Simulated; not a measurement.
SrMoO$_{4}$ (space group I4_1/a)

```
CELL_PARAMETERS angstrom
     -2.70565     2.70565     5.99177
      2.70565    -2.70565     5.99177
      2.70565     2.70565    -5.99177
ATOMIC_POSITIONS crystal
  Sr 0.00000 0.00000 0.00000
  Sr 0.75000 0.25000 0.50000
  Mo 0.50000 0.50000 0.00000
  Mo 0.25000 0.75000 0.50000
  O  0.30638 0.90474 0.87420
  O  0.44362 0.34526 0.62580
  O  0.03054 0.43218 0.12580
  O  0.71946 0.81782 0.37420
  O  0.56782 0.69362 0.59836
  O  0.18218 0.55638 0.90164
  O  0.09526 0.96946 0.40164
  O  0.65474 0.28054 0.09836
```

The slice is a (100) plane (indices of the conventional cell) through the point (0.444, 0.345, 0.626) (fractional), spanned by u = [101] and v = [110] in vectors of this cell: u (5.41 Å) and v (11.98 Å, at 90° to u). It covers one period; positions are fractions (u, v).

These are r2SCAN (plane waves to 500 eV, PAW, scalar-relativistic) values and carry that method's errors. k mesh 7×7×7. These are valence fields of a PAW run, semicore shells included where kept as valence: close to a nucleus they are smooth pseudo fields. SrMoO4 is run without spin polarisation. SrMoO4 was relaxed with its symmetry unable to fall. The relaxation of SrMoO4 began in C2/c and ended in this group.

Question: Predict the map of the valence electron density on the slice.

Answer: 
```
|98531011100257|
|65422211110135|
|33333432110012|
|11235664200001|
|11246775200011|
|21135764200233|
|42124543101355|
|53112221002466|
|42111100112455|
|32222210122233|
|12355421222111|
|13578642111100|
|13699852112221|
|12589742135542|
|11456531258874|
|21233211369985|
|21111001358874|
|11211111245653|
|11222332223321|
|01123554211110|
|10024665311121|
|21014554212344|
|41012343113566|
|52001121124677|
|42000011123566|
|31100123323444|
|11101345542222|
|11002478753100|
|22102599963112|
|65312589852135|
|97521356531257|
|99631133311259|
```
Scale: ten equal steps from -1.47 (start of '0') to 0.88 (end of '9'), in the order '0123456789'. Values: log₁₀ of the valence density in e/Å³. The map has 14 points along u (one character each, u = 0 at the left) and 32 along v (v = 0 in the bottom row). The scale is logarithmic, as a density can span decades between atoms and voids.
